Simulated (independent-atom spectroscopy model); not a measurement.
Simulated ion backscattering from a thin film (Rutherford cross sections with L'Ecuyer screening, mean atomic weights, no energy loss or resonances); ideal resolution, and atoms about as light as the ion give no peak. Conditions: 2 MeV ⁴He ions, scattering angle 170°.

Q: Which composition gives this spectrum?

```
energy (keV)  relative intensity
        1344                25.4
        1755               100.0
```

In this model the signal per atom, relative to the largest, is 0.152 for the peak at 1344, 1.00 for the peak at 1755.

A. Ca₅Sb₃
B. CaSb₂
C. Ca₃Sb₄
D. Ca₃Sb

A: A. Assignments: 1344 Ca, 1755 Sb. Intensity over signal per atom gives Ca 25.4/0.152 ≈ 170, Sb 100.0/1.00 ≈ 100, in the ratio 5 : 3.
